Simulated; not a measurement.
Simulated. Plane-wave DFT: an element X is put into a periodic supercell of the crystal below and the atoms relax. X is one of the candidates, and is told by the neutral defect's formation energy over the elements (uncorrected), its moments where the run had spin, and its relaxed neighbours, eight at most.

```
cell
1.0
    -2.6289    2.6771    3.6282
     2.6289   -2.6771    3.6282
     2.6289    2.6771   -3.6282
Al Cu Lu
2 2 2
Direct
  0.0000 0.5000 0.5000
  0.5000 0.5000 0.0000
  0.5000 0.0000 0.0000
  0.5000 0.5000 0.5000
  0.1271 0.8771 0.2500
  0.8729 0.1229 0.7500
```

host atoms in supercell: 24
functional: PBEsol
wave cutoff: 420 eV
k mesh: 3, 3, 3
k shift: 0, 0, 0 mesh steps
gaussian smearing: 0.05 eV
start displacement: 0 angstrom
electrons started on: no chosen atoms
candidate elements: Ca, Sr, Y, Ba, La, Yb
found formation energy: 2.612 eV
found largest move from host sites: 0.177 angstrom

| supercell vector | supercell times a (host cell vectors) | supercell times b (host cell vectors) | supercell times c (host cell vectors) |
| --- | --- | --- | --- |
| A | -1 | 1 | 0 |
| B | 1 | 1 | 2 |
| C | 1 | 0 | -1 |

```json
{"change element": "X", "change kind": "on Al", "change place a (host cell vectors)": "0", "change place b (host cell vectors)": "0.5", "change place c (host cell vectors)": "0.5"}
```

```json
{"found neighbour element": "Cu", "found neighbour distance (angstrom)": "2.746"}
{"found neighbour element": "Cu", "found neighbour distance (angstrom)": "2.746"}
{"found neighbour element": "Cu", "found neighbour distance (angstrom)": "2.746"}
{"found neighbour element": "Cu", "found neighbour distance (angstrom)": "2.746"}
{"found neighbour element": "Al", "found neighbour distance (angstrom)": "2.833"}
{"found neighbour element": "Al", "found neighbour distance (angstrom)": "2.833"}
{"found neighbour element": "Lu", "found neighbour distance (angstrom)": "3.15"}
{"found neighbour element": "Lu", "found neighbour distance (angstrom)": "3.15"}
```

Question: Which element is X?

Answer: La.

Caveats: the atoms kept the symmetry of the start, so a distorted state could lie lower; the supercell is small.

Wall-clock times: PBEsol single point (24 atoms), 7 s; PBEsol cell relaxation (6 atoms), 33 s; PBEsol relaxation (24 atoms), 70 s. They ran on 8 threads of Intel Xeon Platinum 8488C (Sapphire Rapids). Launch command: `dft run input.yaml --threads 8 --pin off --max-ram 14336MiB --backend cpu --events-out ev --progress --plain --runs-dir out`. This isn't a like-for-like benchmark. The machines were shared with other jobs. The program was a development build.
